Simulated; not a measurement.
**YCoSi2: computed property card**

YCoSi2:
```
CELL_PARAMETERS angstrom
      2.01261    -8.09677     0.00000
      2.01261     8.09677     0.00000
      0.00000     0.00000     3.95256
ATOMIC_POSITIONS crystal
  Y  0.89139 0.10861 0.75000
  Y  0.10861 0.89139 0.25000
  Co 0.67939 0.32061 0.75000
  Co 0.32061 0.67939 0.25000
  Si 0.54333 0.45667 0.75000
  Si 0.45667 0.54333 0.25000
  Si 0.24986 0.75014 0.75000
  Si 0.75014 0.24986 0.25000
```

Space group Cmcm (No. 63); conventional cell a = 4.025 Å, b = 16.194 Å, c = 3.953 Å, α = β = γ = 90.00°.

Method: plane-wave PAW r²SCAN. Geometry: relaxed at this level of theory. Other levels are named where they apply.

### Cell and energy

* **Volume per atom**: 16.10 Å³
* **Density**: 5.26 g/cm³
* **Formation energy from the elements (no fitted shifts)**: -760 meV/atom

### Electronic structure

* **Electronic character**: metallic (no gap)
* **Density of states at the Fermi level**: 0.45 states/eV per atom (mean over ±0.08 eV)

The workflow started from a Materials Project entry (that database holds measured and hypothetical structures alike); the Crystallography Open Database copy checked does not list it. Its standing as an ambient phase is unchecked. The cell was relaxed with r²SCAN under the symmetry of its start; whether a distortion lowers the energy is not shown. The run is not spin-polarised. The references are the lowest solids computed at this level, not always the standard phases. Spin–orbit coupling is left out wherever it is not named.

Potentials: the earlier of the program's two PAW sets.
